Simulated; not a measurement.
# HfH3: forces and stress of a distorted cell

This is generated HfH3 in the Cu3Au structure, strained and with atoms displaced, one atom being moved towards a neighbour.

Method: DFT, PBE, all-electron full-potential LAPW, scalar-relativistic, point nucleus. Coarse mesh: 3×3×3 Γ-centred, σ = 0.15 eV (Fermi–Dirac). For a metal, stress, forces and moments on so few k-points can be far from the converged ones. The run is spin-unpolarised. The cell's electron count is odd, so a run with spin could end lower. Atoms are numbered as listed.

Lattice in Å, fractional positions:
```yaml
crystal:
  lattice:
    - [3.06355, 0.03505, 0.00224]
    - [0.03505, 3.06455, -0.02408]
    - [0.00224, -0.02408, 3.19490]
  atoms:
    - { symbol: Hf, position: [0.96901, 0.31466, 0.02822] }
    - { symbol: H, position: [0.05588, 0.80819, 0.55290] }
    - { symbol: H, position: [0.48861, 0.34057, 0.51753] }
    - { symbol: H, position: [0.62661, 0.68419, 0.05467] }
```

Forces in eV/Å:
```
Hf1   4.598 -4.796 -0.238
H2   -0.355  0.077 -0.059
H3    0.146 -0.380  0.162
H4   -4.389  5.099  0.135
```

Stress tensor (GPa, compression positive):
```
 28.65 -25.46  -0.96
-25.46  27.46   2.16
 -0.96   2.16 -11.80
```

The pressure is 14.77 GPa. The largest force is 6.729 eV/Å.

The same functional by all-electron full-potential LAPW, scalar-relativistic valence, Dirac core shells, point nucleus gives 14.80 GPa and force components within 0.002 eV/Å of those above.
